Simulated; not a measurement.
Here is the system:

CaS:
```cif
data_CaS
_chemical_formula_sum 'Ca1 S1'
_space_group_name_H-M_alt 'P 1'
_space_group_IT_number 1
_cell_length_a 4.02754
_cell_length_b 4.02754
_cell_length_c 4.02754
_cell_angle_alpha 60.000
_cell_angle_beta 60.000
_cell_angle_gamma 60.000
loop_
_space_group_symop_operation_xyz
  'x, y, z'
loop_
_atom_site_label
_atom_site_type_symbol
_atom_site_fract_x
_atom_site_fract_y
_atom_site_fract_z
_atom_site_occupancy
Ca1 Ca 0.00000 0.00000 0.00000 1
S1 S 0.50000 0.50000 0.50000 1
```

This is the r²SCAN-relaxed structure.

Q: All from r²SCAN in a plane-wave PAW code, unless another level is named. Estimate the zero-point energy.

A: 37.5 meV/atom.

Q: Give the Debye temperature from the elastic constants.

A: 472 K.

Q: Give the highest zone-centre frequency (without LO–TO term).

A: 229 cm^-1.

Space group Fm-3m (rock salt). The cell was relaxed with r²SCAN under the symmetry of its start; phonons on a q-mesh show no instability.

Potentials: the later of the program's two PAW sets.
